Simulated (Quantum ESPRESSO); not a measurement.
An isovalent swap in Ca$_{3}$PN: field gradients

Host, cell and atoms relaxed with PBE and no dispersion term (field gradients by PBE PAW (JTH datasets; density from pw.x of a modified build of Quantum ESPRESSO, gradients reconstructed from it by a script), 25 Ha, k-mesh 5×5×5 through Γ):

| site | site symmetry | Vzz (10²¹ V/m²) | η_Q | ∣C_Q∣ (MHz) |
|---|---|---|---|---|
| Ca (atoms 1, 2, 3) | 4/mmm | -11.02 | 0.00 | 10.9 (⁴³Ca) |
| P (atom 4) | m-3m | 0 | – | – |
| N (atom 5) | m-3m | 0 | – | 0 (¹⁴N) |

Its cell: a = 4.719 Å, b = 4.719 Å, c = 4.719 Å, α = 90.00°, β = 90.00°, γ = 90.00°.

Changed cell (atom 1 is the new one; 25 Ha, k-mesh 5×5×5 through Γ):

```xyz
5
Lattice="4.7660 0.0000 0.0000 0.0000 4.1726 0.0000 0.0000 0.0000 4.7660" Properties=species:S:1:pos:R:3 pbc="T T T"
Mg     2.3830     0.0000     2.3830
Ca     0.0000     2.0863     2.3830
Ca     2.3830     2.0863     0.0000
P      0.0000     0.0000     0.0000
N      2.3830     2.0863     2.3830
```
The cell was made here from a computed Materials Project entry: one of 3 Ca replaced by Mg, cell and atoms relaxed (PBE without dispersion, pw.x of Quantum ESPRESSO, symmetry kept). The parent is Ca3PN in Pm-3m; whether this form has been observed was not checked. The swapped cell is a model, not a known phase. Stability against distortions was not tested.

Quadrupole moments taken as inputs (sizes, barn, from the tables of PySCF and pymatgen): ⁴³Ca 0.0408, ¹⁴N 0.0204, ²⁵Mg 0.199.

Principal values are ordered |Vxx| ≤ |Vyy| ≤ |Vzz|, η = (Vxx − Vyy)/Vzz, and C_Q = eQVzz/h is given by its size. Cores are frozen. Against all-electron runs on small test molecules, this scheme's |Vzz| missed by under 1 % on N. Mg, Ca, P had no test against all-electron runs. Static lattice: thermal averaging is not included.

Question: What do the sites of the changed cell show?

Answer: 
| site | distance to atom 1 (Å) | Vzz (10²¹ V/m²) | η_Q | ∣C_Q∣ (MHz) |
|---|---|---|---|---|
| Mg (atom 1) | – | -5.89 | 0.00 | 28.3 |
| Ca (atoms 2, 3) | 3.17 | -8.70 | 0.11 | 8.58 |
| P (atom 4) | 3.37 | -4.35 | 0.00 | – |
| N (atom 5) | 2.09 | 3.72 | 0.00 | 1.83 |
The swap repeats in every cell, so this is an ordered compound and not a dilute impurity.
